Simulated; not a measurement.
In the unnamed program at the r²SCAN level (PAW), As₂Pt in the cubic phase (Pa-3; As on 8c, Pt on 4a) relaxes to a = 6.007 Å. As has 4 nearest neighbours from 2.41 Å (tetrahedral); Pt has 6 nearest neighbours from 2.51 Å (octahedral).

The Kohn–Sham gap is 0.36 eV (indirect).

Symmetry was held in the r²SCAN relaxation. The run is not spin-polarised. Spin–orbit coupling is left out wherever it is not named.

Potentials: the earlier of the program's two PAW sets.
